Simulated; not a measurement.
This cell of ZrN (rock salt) is off equilibrium:

```yaml
crystal:
  lattice:
    - [0.00000, 2.29307, 2.29307]
    - [2.29307, 0.00000, 2.29307]
    - [2.29307, 2.29307, 0.00000]
  atoms:
    - { symbol: N, position: [0.95857, 0.95857, 0.10002] }
    - { symbol: Zr, position: [0.50000, 0.50000, 0.50000] }
```

All values below come from r2SCAN (plane waves to 500 eV, PAW, scalar-relativistic). k mesh 14×14×14 (Γ-centred), Fermi-Dirac smearing 0.05 eV. Energies are smeared free energies. Compression counts positive. With partly filled bands, energies and forces of such displacements shift with the k mesh and the smearing. ZrN is run without spin polarisation. ZrN was relaxed with its symmetry unable to fall.

Q: What forces act on the atoms (eV/Å, Cartesian)?

A: 
```
atom      Fx      Fy      Fz
----  ------  ------  ------
N1    -1.335  -1.335   1.970
Zr2    1.335   1.335  -1.970
```

Q: What is the stress tensor (GPa)?

A: 
```
    6.2     -0.7      1.1
   -0.7      6.2      1.1
    1.1      1.1     11.8
```
The pressure, a third of the trace, is 8.1 GPa.

Q: In it atom 1 sits (0.134, 0.134, -0.190) Å away from its relaxed site. What is its energy relative to the relaxed cell?

A: 369 meV/cell.

(A displaced cell: forces are minus the slopes of the energy, force constants its curvatures, and phonons follow from these.)
